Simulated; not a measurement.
Rb₂S (anti-fluorite)

```cif
data_Rb8S4
_chemical_formula_sum 'Rb8 S4'
_space_group_name_H-M_alt 'Fm-3m'
_space_group_IT_number 225
_space_group_name_Hall '-F 4 2 3'
_cell_length_a 7.67366
_cell_length_b 7.67366
_cell_length_c 7.67366
_cell_angle_alpha 90.000
_cell_angle_beta 90.000
_cell_angle_gamma 90.000
loop_
_atom_site_label
_atom_site_type_symbol
_atom_site_symmetry_multiplicity
_atom_site_Wyckoff_symbol
_atom_site_fract_x
_atom_site_fract_y
_atom_site_fract_z
_atom_site_occupancy
Rb1 Rb 8 c 0.25000 0.25000 0.25000 1
S1 S 4 a 0.00000 0.00000 0.00000 1
```
(The calculation used a cell of 3 atoms; values per cell refer to that cell.)

Grid over V/V₀ and (c/a)/(c/a)₀, subscript 0 meaning the relaxed cell; the conventional c axis lies along z; no internal relaxation.

The numbers are results of PBEsol (plane waves to 420 eV, PAW, scalar-relativistic), not measurements. k mesh 8×8×8 (Γ-centred), Fermi-Dirac smearing 0.05 eV. Energies are smeared free energies. Rb2S was relaxed with its symmetry unable to fall. ΔE is measured from the relaxed starting cell.

| ΔE (kJ/mol of atoms) | V/V₀ = 0.920 | V/V₀ = 0.947 | V/V₀ = 0.973 | V/V₀ = 1.000 | V/V₀ = 1.027 | V/V₀ = 1.053 | V/V₀ = 1.080 |
|---|---|---|---|---|---|---|---|
| (c/a)/(c/a)₀ = 0.880 | 3.78 | 3.00 | 2.59 | 2.51 | 2.70 | 3.14 | 3.78 |
| (c/a)/(c/a)₀ = 0.920 | 2.45 | … | 1.18 | 1.06 | 1.23 | … | 2.25 |
| (c/a)/(c/a)₀ = 0.960 | 1.71 | 0.87 | … | 0.26 | … | 0.79 | 1.39 |
| (c/a)/(c/a)₀ = 1.000 | 1.49 | 0.63 | 0.15 | 0.00 | 0.14 | 0.52 | 1.11 |
| (c/a)/(c/a)₀ = 1.040 | 1.70 | 0.85 | … | 0.24 | … | 0.77 | 1.37 |
| (c/a)/(c/a)₀ = 1.080 | 2.34 | 1.51 | 1.07 | 0.95 | 1.11 | 1.52 | 2.14 |
| (c/a)/(c/a)₀ = 1.120 | 3.38 | 2.60 | 2.19 | 2.11 | 2.31 | 2.74 | 3.38 |

Task: Fill in the missing entries.

Result: 
- (c/a)/(c/a)₀ = 0.920, V/V₀ = 0.947: 1.62
- (c/a)/(c/a)₀ = 0.920, V/V₀ = 1.053: 1.63
- (c/a)/(c/a)₀ = 0.960, V/V₀ = 0.973: 0.40
- (c/a)/(c/a)₀ = 0.960, V/V₀ = 1.027: 0.40
- (c/a)/(c/a)₀ = 1.040, V/V₀ = 0.973: 0.38
- (c/a)/(c/a)₀ = 1.040, V/V₀ = 1.027: 0.39

(A scan under strain: stresses follow from slopes of the energy per volume, elastic moduli from its curvatures.)
